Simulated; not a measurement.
NiGe (MnP type, space group Pnma)

```
CELL_PARAMETERS angstrom
      5.40742     0.00000     0.00000
      0.00000     3.47344     0.00000
      0.00000     0.00000     5.84671
ATOMIC_POSITIONS crystal
  Ni 0.50562 0.25000 0.69027
  Ni 0.00562 0.25000 0.80973
  Ni 0.49438 0.75000 0.30973
  Ni 0.99438 0.75000 0.19027
  Ge 0.68992 0.25000 0.08694
  Ge 0.18992 0.25000 0.41306
  Ge 0.31008 0.75000 0.91306
  Ge 0.81008 0.75000 0.58694
```

The slice is a (001) plane (indices of the conventional cell) through the point (0.494, 0.750, 0.310) (fractional), spanned by u = [010] and v = [100] in vectors of this cell: u (3.47 Å) and v (5.41 Å, at 90° to u). It covers one period; positions are fractions (u, v).

Level of theory: PBE (plane waves to 420 eV, PAW, scalar-relativistic). k mesh 9×13×8. Near the nuclei the fields are pseudised (PAW); where an atom keeps semicore shells as valence, they peak there. NiGe is run without spin polarisation. NiGe was relaxed with its symmetry unable to fall. Relaxed NiGe has the space group of a phase filed in the COD or a table of measured cells, and wasn't matched to it further.

Three fields on this plane, each scaled to ten steps between its own extremes (0 low, 9 high; the total valence density on a logarithmic scale, the potential cut 8 eV below its top; x marks points blanked near nuclei; v = 0 in the bottom row):

Map A
```
|xxxxxx6899986xxxxx|
|xxxxx367888763xxxx|
|xxxxx456555654xxxx|
|xxxx34421012443xxx|
|xx34430xxxxx03443x|
|666641xxxxxxx14666|
|888640xxxxxxx04688|
|88763xxxxxxxxx3678|
|77652xxxxxxxxx2567|
|344420xxxxxxx02444|
|xxx220xxxxxxx022xx|
|xxxx220xxxxx022xxx|
|xxxx24321012342xxx|
|xxxx35665556653xxx|
|xxxx46788888764xxx|
|xxxx57899999875xxx|
|xxx4789999999874xx|
|335689999999998653|
|667899999999999876|
|888999988888999988|
|888999987778999988|
|667888887778888876|
|xx357887777788753x|
|xxxx47787778774xxx|
|xxxxx578888875xxxx|
|xxxxx378999873xxxx|
|xxxxxx6899986xxxxx|
|xxxxxx6899986xxxxx|
```

Map B
```
|xxxxxx5432345xxxxx|
|xxxxx854434458xxxx|
|xxxxx765555567xxxx|
|xxxx87777777778xxx|
|xx87778xxxxx87778x|
|666678xxxxxxx87666|
|555679xxxxxxx97655|
|55568xxxxxxxxx8655|
|66678xxxxxxxxx8766|
|887889xxxxxxx98878|
|xxx999xxxxxxx999xx|
|xxxx989xxxxx989xxx|
|xxxx98777777789xxx|
|xxxx97655555679xxx|
|xxxx86433333468xxx|
|xxxx64321112346xxx|
|xxx7532100012357xx|
|887542100000124578|
|665432100000123456|
|554432110001123445|
|554432221112223445|
|665543322222334556|
|xx865433222334568x|
|xxxx75433333457xxx|
|xxxxx643333346xxxx|
|xxxxx853323358xxxx|
|xxxxxx5322235xxxxx|
|xxxxxx5322235xxxxx|
```

Map C
```
|xxxxxx1233321xxxxx|
|xxxxx124444421xxxx|
|xxxxx256666652xxxx|
|xxxx25776667752xxx|
|xx12687xxxxx78621x|
|113688xxxxxxx88631|
|346898xxxxxxx89864|
|34699xxxxxxxxx9964|
|12489xxxxxxxxx9842|
|002599xxxxxxx99520|
|xxx379xxxxxxx973xx|
|xxxx599xxxxx995xxx|
|xxxx37998789973xxx|
|xxxx24787778742xxx|
|xxxx13455555431xxx|
|xxxx12322222321xxx|
|xxx0122100012210xx|
|001122100000122110|
|222332210001223322|
|444443221112234444|
|444444332223344444|
|222344444344444322|
|xx012455444554210x|
|xxxx13455555431xxx|
|xxxxx134555431xxxx|
|xxxxx023444320xxxx|
|xxxxxx1233321xxxxx|
|xxxxxx1222221xxxxx|
```

Task: Assign the maps to these fields: electron localisation function (ELF); valence electron density; electrostatic potential energy of an electron, from the cell's mean.

Result: A is the electrostatic potential energy of an electron, from the cell's mean; B is the valence electron density; C is the electron localisation function (ELF).
